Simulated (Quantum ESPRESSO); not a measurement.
```
CELL_PARAMETERS angstrom
     -2.97696     2.97696     4.21394
      2.97696    -2.97696     4.21394
      2.97696     2.97696    -4.21394
ATOMIC_POSITIONS crystal
  Ba 0.75000 0.25000 0.50000
  Ba 0.25000 0.75000 0.50000
  Zr 0.00000 0.00000 0.00000
  Zr 0.50000 0.50000 0.00000
  O  0.75000 0.75000 0.00000
  O  0.25000 0.25000 0.00000
  O  0.23937 0.73937 0.97874
  O  0.76063 0.26063 0.02126
  O  0.73937 0.76063 0.50000
  O  0.26063 0.23937 0.50000
```
The cell comes from the Materials Project (a computed structure). It is BaZrO3 in I4/mcm; whether this form has been observed was not checked. Stability against distortions was not tested. The run has no spin polarisation.

A lattice sum over point charges, one formal value an element (Ba +2, Zr +4, O -2), with no Sternheimer factor, costs far less than a self-consistent run. Taken along the main axis of each site's self-consistent tensor, it gives:

| site | V along that axis, point charges (a.u.) |
|---|---|
| Ba (atoms 1, 2) | -0.001 |
| O1 (atoms 5, 6) | 0.170 |
| O2 (atoms 7, 8, 9, 10) | 0.169 |

Task: How do the values of PBE PAW (JTH datasets; density from pw.x of a modified build of Quantum ESPRESSO, gradients reconstructed from it by a script) compare?

Result: 
| site | Vzz, PAW (a.u.) | PAW over point charges |
|---|---|---|
| Ba | -0.056 | – |
| O1 | -0.126 | -0.7 |
| O2 | -0.123 | -0.7 |
Along that axis the sign differs on O1, O2.  Cores are frozen. Against all-electron runs on small test molecules, this scheme's |Vzz| missed by −2 to +6 % on O. Ba had no test against all-electron runs. Spin–orbit coupling is left out, a limit on Ba.
